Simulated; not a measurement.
Data:

Zr2Si:
Space group I4/mcm (No. 140); a = 6.624 Å, b = 6.624 Å, c = 5.315 Å, α = 90.00°, β = 90.00°, γ = 90.00°

| atom | site | symmetry | x | y | z |
|---|---|---|---|---|---|
| Zr | 8h | m.2m | 0.1581 | 0.3419 | 0.0000 |
| Si | 4a | 422 | 0.0000 | 0.0000 | 0.2500 |
(The calculation used a cell of 6 atoms; values per cell refer to that cell.)

This is the PBE-relaxed structure.

Problem. All from the unnamed program at the PBE level (PAW), unless another level is named. Predict the electronic character.

Solution. metallic (no gap).

Problem. Predict the formation energy from the elements (no fitted shifts).

Solution. -0.79 eV/atom.

Problem. Give the density of states at the Fermi level.

Solution. 0.50 states/eV per atom (mean over ±0.08 eV).

The workflow started from a Materials Project entry (that database holds measured and hypothetical structures alike); the Crystallography Open Database files this formula in space group No. 140, but the cells were not matched. Its standing as an ambient phase is unchecked. The cell was relaxed with PBE under the symmetry of its start; whether a distortion lowers the energy is not shown. The run is not spin-polarised. The references are the lowest solids computed at this level, not always the standard phases. Scalar-relativistic: spin–orbit coupling is off unless named, which matters more the heavier the elements.

Potentials: the later of the program's two PAW sets.
